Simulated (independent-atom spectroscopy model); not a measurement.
k-ratios are calculated against notional pure-element standards by Monte Carlo with 8000 tracks; absorption is included, secondary fluorescence is not, and H to Be give no line.

Question: At 20 keV and take-off angle 40° a compound of density 6.117 g/cm³ gives the k-ratios Tb Lα 0.715, S Kα 0.144. It holds only these elements. What is its simplest formula?

Answer: The composition follows by iterating the matrix correction: Tb₅S₇, with mass fractions Tb 78.0 %, S 22.0 %. The matrix corrections, mass fraction over k-ratio, are Tb 1.09, S 1.53; the escaping fractions of the generated X-rays are Tb 0.93, S 0.48.

Run: 0.96 s of CPU time on 1 thread of Intel(R) Xeon(R) Processor @ 2.60GHz (shared host), peak memory 0.87 GiB. The time includes the standards where they had not yet been cached.
